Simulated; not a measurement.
With plane-wave PAW r²SCAN, PtRhN$_{2}$ in the trigonal phase (R-3m; Rh on 3b, Pt on 3a, N on 6c) relaxes to a = 2.922 Å, c = 18.543 Å. Rh has 6 nearest neighbours from 2.04 Å (octahedral); Pt has 2 nearest neighbours from 1.94 Å (linear). Against the elements it lies at 0.50 eV/atom, with no fitted shifts.

Electronic character: metallic (no gap). Gap from r²SCAN with spin–orbit coupling: none (metallic). The magnetic state found is non-magnetic (starting moments vanished).

The bulk modulus is 236 GPa. Bader charges are Rh +1.22, Pt +0.54, N -0.88 e.

The start of the workflow was typed in or built on a structure type; neither database checked (COD, Materials Project) lists it. Its standing as an ambient phase is unchecked. The cell was relaxed with r²SCAN under the symmetry of its start; its stability against distortions is not shown here. The workflow began spin-polarised and lost its moments. Its formation energy is positive at this level, so the cell may be metastable or incomplete. The references are the lowest solids computed at this level, not always the standard phases (solids in place of the gases). Spin–orbit coupling is left out wherever it is not named.

Potentials: the earlier of the program's two PAW sets. The files were generated under PBE; for other functionals the program regenerates the frozen cores, and for LDA and PBEsol the local potential too.
